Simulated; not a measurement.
CaSi3Ir:
Space group I4mm (No. 107); a = b = 4.2156 Å, c = 9.9003 Å, α = β = γ = 90.00°

```tsv
atom	site	symmetry	x	y	z
Ca	2a	4mm	0.0000	0.0000	0.9999
Si	2a	4mm	0.0000	0.0000	0.4085
Si	4b	2mm.	0.0000	0.5000	0.2593
Ir	2a	4mm	0.0000	0.0000	0.6471
```
(The calculation used a cell of 5 atoms; values per cell refer to that cell.)

Relaxed at zero pressure with PBE in a plane-wave PAW code.

### Question
The volume is lowered by 6 % and shape and atoms relax at that volume. What pressure results, and how do the axes share the change?

### Answer
7.7 GPa; a -2.6 %, b -2.6 %, c -1.0 %; the energy rises by 24 meV/atom.

### Question
Give the new structure.

### Answer

Space group I4mm (No. 107); a = b = 4.1081 Å, c = 9.7999 Å, α = β = γ = 90.00°

```json
[
 {"atom": "Ca", "site": "2a", "symmetry": "4mm", "x": "0.0000", "y": "0.0000", "z": "0.9996"},
 {"atom": "Si", "site": "2a", "symmetry": "4mm", "x": "0.0000", "y": "0.0000", "z": "0.4077"},
 {"atom": "Si", "site": "4b", "symmetry": "2mm.", "x": "0.0000", "y": "0.5000", "z": "0.2609"},
 {"atom": "Ir", "site": "2a", "symmetry": "4mm", "x": "0.0000", "y": "0.0000", "z": "0.6450"}
]
```

The phase is kept; no other phase was compared at this pressure.

The first step of the workflow began from a Materials Project structure, measured or hypothetical; the Crystallography Open Database copy checked does not list it. Whether it is the stable phase at ambient conditions was not checked. The cell was relaxed with PBE under the symmetry of its start; its stability against distortions is not shown here. No spin polarisation was allowed. Spin–orbit coupling is left out wherever it is not named.

Potentials: the later of the program's two PAW sets.
